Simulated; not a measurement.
# What a trial cell of Zn5S relaxes into

Computed with DFT PBE, scalar-relativistic, plane waves, PAW. Cutoff 420 eV, Gaussian smearing, Γ-centred meshes. Cell and atoms relax first on a coarse mesh, the cell is then made exact in the group found at 0.06 to 0.08 Å, and last on a converged mesh; the steps can't lower the symmetry of their start. No spin polarisation.

The guess for Zn5S was proposed by analogy with related compounds (Pmm2, No. 25). Its size is a guess.

```cif
data_structure
_symmetry_space_group_name_H-M 'P 1'
_symmetry_Int_Tables_number 1
_cell_length_a 3.8500
_cell_length_b 3.8500
_cell_length_c 12.6000
_cell_angle_alpha 90.000
_cell_angle_beta 90.000
_cell_angle_gamma 90.000
_cell_volume 186.76
loop_
_atom_site_label
_atom_site_type_symbol
_atom_site_fract_x
_atom_site_fract_y
_atom_site_fract_z
_atom_site_occupancy
Zn1 Zn 0.50000 0.00000 0.10700 1
Zn2 Zn 0.00000 0.50000 0.32100 1
Zn3 Zn 0.50000 0.00000 0.88900 1
Zn4 Zn 0.00000 0.50000 0.88900 1
Zn5 Zn 0.00000 0.00000 0.46000 1
Zn6 Zn 0.50000 0.50000 0.46000 1
Zn7 Zn 0.50000 0.00000 0.60300 1
Zn8 Zn 0.00000 0.50000 0.60300 1
Zn9 Zn 0.00000 0.00000 0.74600 1
Zn10 Zn 0.50000 0.50000 0.74600 1
S1 S 0.00000 0.00000 0.00000 1
S2 S 0.50000 0.50000 0.21400 1
```

The zero of energy is the elements' standard structures at the same level; no fitted shifts are applied.

**Question.** Which structure results?

**Answer.** The symmetry stays Pmm2 (No. 25). The volume per atom grows by 12.0 %, from 15.6 to 17.4 Å³. The shortest distance goes from 2.35 Å (Zn–S) to 2.36 Å (Zn–S). Conventional cell: a = 3.737 Å, b = 3.952 Å, c = 14.168 Å. Zn on its first site is surrounded by 4 S at 2.36–2.39 Å and 13 Zn at 3.62–4.16 Å; around Zn on its second site lie 2 S at 2.41 Å and 4 Zn at 2.67–2.74 Å; around Zn on its third site lie 8 Zn at 2.61–2.76 Å and 2 S at 2.83 Å; Zn on its fourth site is surrounded by 2 S at 2.58 Å, 6 Zn at 2.76–2.87 Å and 2 Zn at 3.07 Å; S on its first site has 2 Zn at 2.39 Å, 2 Zn at 2.58 Å and 2 Zn at 2.83 Å; 7 more sites not described.

```
CELL_PARAMETERS angstrom
3.73740 0.00000 0.00000
0.00000 3.95200 0.00000
0.00000 0.00000 14.16829
ATOMIC_POSITIONS crystal
Zn 0.50000 0.00000 0.12333
Zn 0.00000 0.50000 0.32136
Zn 0.50000 0.00000 0.86768
Zn 0.00000 0.50000 0.90071
Zn 0.00000 0.00000 0.44765
Zn 0.50000 0.50000 0.46287
Zn 0.50000 0.00000 0.59454
Zn 0.00000 0.50000 0.60548
Zn 0.00000 0.00000 0.73479
Zn 0.50000 0.50000 0.74726
S 0.00000 0.00000 0.01792
S 0.50000 0.50000 0.21438
```

**Question.** Give its energy and gap.

**Answer.**

| Quantity | Value |
| --- | --- |
| Energy over the elements | −0.12 eV/atom |
| Gap on the 8×8×4 mesh of the 12-atom cell | 0 eV (a metal) |

A negative formation energy is needed for stability but isn't enough: competing phases decide.

The last run used Gaussian smearing of 0.10 eV. The reference form of S is held partly by dispersion forces, which this level lacks. A structure relaxed within its symmetry needn't be a true minimum.

Cost: of two of the runs behind this (PBE cell relaxation; inputs of 12 atoms), the shorter took 5.1 min of wall time and the longer 29 min, on one thread of Arm Neoverse V1. Launch command: `dft run input.yaml --threads 1 --pin off --max-ram 2560MiB --backend cpu --events-out ev --progress --plain --runs-dir out`. The hosts were shared with other jobs. The program was a development build.
